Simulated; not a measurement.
Nb2AlB2:
```
CELL_PARAMETERS angstrom
      1.57526    -5.83593     0.00000
      1.57526     5.83593     0.00000
      0.00000     0.00000     3.31779
ATOMIC_POSITIONS crystal
  Al 0.00000 0.00000 0.00000
  Nb 0.35771 0.64229 0.50000
  Nb 0.64229 0.35771 0.50000
  B  0.21097 0.78903 0.00000
  B  0.78903 0.21097 0.00000
```

Relaxed with PBE.

**Question.** Which orbitals make up the states near the Fermi level in DFT-PBE with PAW potentials?

**Answer.** Within 0.5 eV of the Fermi level: Nb 4d 81 %, B 2p 7 %, Al 3p 6 %. Projections are on Löwdin-orthogonalised atomic valence shells; empty p or d shells of many metals are not among them.

**Question.** Tabulate the density of states.

**Answer.** States/eV per cell of 5 atoms, in 0.25 eV bins, energy from the Fermi level.

```
E (eV)  total  Nb 4d  B 2p  Al 3p
------  -----  -----  ----  -----
-7.85    0.98   0.24  0.28   0.06
-7.60    1.27   0.33  0.34   0.09
-7.35    1.28   0.36  0.32   0.10
-7.10    1.02   0.28  0.25   0.08
-6.85    1.03   0.26  0.26   0.08
-6.60    0.81   0.21  0.23   0.07
-6.35    1.40   0.41  0.38   0.12
-6.10    1.59   0.50  0.48   0.14
-5.85    1.65   0.50  0.59   0.14
-5.60    1.31   0.40  0.52   0.09
-5.35    1.14   0.33  0.48   0.08
-5.10    1.10   0.31  0.48   0.09
-4.85    2.24   0.68  1.01   0.20
-4.60    2.71   0.94  1.19   0.26
-4.35    2.87   1.06  1.26   0.25
-4.10    2.80   1.11  1.13   0.27
-3.85    2.68   1.16  1.04   0.22
-3.60    2.75   1.26  1.12   0.21
-3.35    2.08   1.05  0.62   0.30
-3.10    4.18   2.03  1.15   0.77
-2.85    4.78   2.57  1.01   0.95
-2.60    4.76   2.50  0.92   1.07
-2.35    2.98   1.84  0.50   0.49
-2.10    1.91   1.31  0.31   0.20
-1.85    1.67   1.20  0.27   0.14
-1.60    1.19   0.85  0.19   0.11
-1.35    0.83   0.61  0.12   0.08
-1.10    0.78   0.59  0.09   0.07
-0.85    0.92   0.71  0.10   0.07
-0.60    1.90   1.56  0.14   0.11
-0.35    3.31   2.70  0.24   0.22
-0.10    3.67   2.95  0.26   0.25
0.15     3.74   2.97  0.26   0.20
0.40     2.92   2.36  0.22   0.16
0.65     2.10   1.64  0.21   0.11
0.90     1.60   1.22  0.20   0.09
1.15     1.09   0.83  0.13   0.07
1.40     1.18   0.92  0.12   0.10
1.65     1.34   1.02  0.16   0.10
1.90     2.06   1.39  0.23   0.14
2.15     2.45   1.60  0.30   0.18
2.40     2.97   1.91  0.38   0.23
2.65     3.18   2.10  0.40   0.22
2.90     3.61   2.50  0.43   0.21
3.15     3.42   2.46  0.41   0.18
3.40     3.98   2.65  0.55   0.24
3.65     3.14   1.87  0.52   0.20
3.90     3.37   2.02  0.62   0.21
4.15     2.88   1.50  0.63   0.17
4.40     2.03   0.85  0.47   0.15
4.65     2.03   0.73  0.48   0.17
```

Space group Cmmm. The start of the workflow was typed in or built on a structure type; neither database checked (COD, Materials Project) lists it. Whether it is the stable phase at ambient conditions was not checked. Symmetry was held in the PBE relaxation; its stability against distortions is not shown here. No spin polarisation was allowed. Scalar-relativistic: spin–orbit coupling is off unless named, which matters more the heavier the elements.

Potentials: the earlier of the program's two PAW sets.
